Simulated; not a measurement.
CsCl (rock salt, Fm-3m) at seven volumes, LDA (plane waves, PAW), scaled uniformly. One row is withheld.

```tsv
V (Å³/atom)	P (GPa)	gap on the k-mesh (eV)
34.778	2.34	4.76
35.924	?	?
37.071	0.64	4.80
38.218	0.00	4.74
39.364	-0.53	4.69
40.511	-0.97	4.63
41.657	-1.33	4.57
```

Problem. Fit the shown pressures and predict the withheld one.

Solution. P = (3/2)B₀(x^(7/2) − x^(5/2))[1 + (3/4)(B′ − 4)(x − 1)] with x = (V₀/V)^(2/3). Least squares on the six rows gives V₀ = 38.218 Å³/atom, B₀ = 19.4 GPa, B′ = 5.25. At V = 35.924, x = 1.0421 and P = 1.41 GPa. The run itself gave 1.41 GPa.

Problem. Do the same for the gap.

Solution. A parabola in y = ln(V/V₀) gives E_g = 4.75 + (-1.2)y + (-11)y² eV; at y = -0.0619 that is 4.78 eV. The run gave 4.86 eV, so one smooth curve does not hold; the edges may move to other bands or points.

The first step of the workflow began from a Materials Project structure, measured or hypothetical; the Crystallography Open Database files this formula in space group No. 225, but the cells were not matched. It is not the phase usual at ambient conditions (space group No. 221). The cell was relaxed with LDA under the symmetry of its start; its stability against distortions is not shown here. Scalar-relativistic: spin–orbit coupling is off unless named, which matters more the heavier the elements.

Potentials: the later of the program's two PAW sets.
